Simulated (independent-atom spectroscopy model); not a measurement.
Calculated thin-foil intensities (RBEB ionisation, xraylib yields and rates) for an ideal detector. Only a fixed set of main lines is modelled (Kα, Kβ; from Sc Lℓ, Lη, Lα, Lβ1-4,6,15, Lγ1-3; from Gd Mα and Mβ, which are rough), and Siegbahn partners within 80 eV are merged at their weighted mean. Lines under 0.5 % are left out. Conditions: 200 keV beam, spectrum up to 20 keV.

Problem. Which composition gives this spectrum?

```csv
energy (keV),relative intensity
1.348,100.0
1.388,35.5
3.188,2.7
3.437,0.91
3.604,72.8
3.844,31.8
3.915,12.2
3.980,0.56
4.101,9.2
4.349,4.1
4.600,2.5
5.943,3.8
6.716,87.7
6.790,1.0
7.471,7.4
7.526,38.8
7.635,0.88
7.653,10.2
7.910,14.9
8.757,6.8
9.072,4.3
```

In this model the signal per atom, relative to the largest, is 1.00 for the peak at 1.348, 0.970 for the peak at 3.604.

A. Ho₄Sb₃
B. HoSb
C. Ho₂Sb₅
D. HoSb₂

Solution. A. Assignments: 1.348 Ho Mα1,2, 1.388 Ho Mβ, 3.188 Sb Lℓ, 3.437 Sb Lη, 3.604 Sb Lα1,2, 3.844 Sb Lβ1, 3.915 Sb Lβ3,4, 3.980 Sb Lβ6, 4.101 Sb Lβ2,15, 4.349 Sb Lγ1, 4.600 Sb Lγ2,3, 5.943 Ho Lℓ, 6.716 Ho Lα1,2, 6.790 Ho Lη, 7.471 Ho Lβ4, 7.526 Ho Lβ1, 7.635 Ho Lβ6, 7.653 Ho Lβ3, 7.910 Ho Lβ2,15, 8.757 Ho Lγ1, 9.072 Ho Lγ2,3. Intensity over signal per atom gives Ho 100.0/1.00 ≈ 100, Sb 72.8/0.970 ≈ 75, in the ratio 4 : 3.
